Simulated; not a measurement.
Task: Each is relaxed and computed with DFT-PBE with PAW potentials. Which is the only metal?
(A) TlBr, P-6m2 (Tl on 1a, Br on 1f)
(B) SiC, P6_222 (Si on 3d, C on 3c)
(C) SiO2, P4_2/nmc (Si on 2a, O on 4d)
(D) TiSi, P-6m2 (Ti on 1a, Si on 1f)

Result: D, TiSi, P-6m2 (Ti on 1a, Si on 1f). TiSi: metal; SiO2: gap 5.04 eV (indirect); SiC: gap 0.87 eV (indirect); TlBr: gap 2.30 eV (direct). Constructed cells (a structure type filled with these elements, in neither database checked): TiSi, P-6m2 (Ti on 1a, Si on 1f); SiO2, P4_2/nmc (Si on 2a, O on 4d); SiC, P6_222 (Si on 3d, C on 3c); TlBr, P-6m2 (Tl on 1a, Br on 1f). None of the four is the usual ambient phase of its compound. Weakly bound layers, chains or molecules computed without a dispersion correction, so cells and soft constants are ill determined: SiO2, P4_2/nmc (Si on 2a, O on 4d). All cells were relaxed under the symmetry of their starts (and spin orders); stability against distortions was not tested throughout. Rows with no word on spin ran without spin polarisation. Scalar-relativistic: spin–orbit coupling is off unless named, which matters more the heavier the elements.

Potentials: the later of the program's two PAW sets.
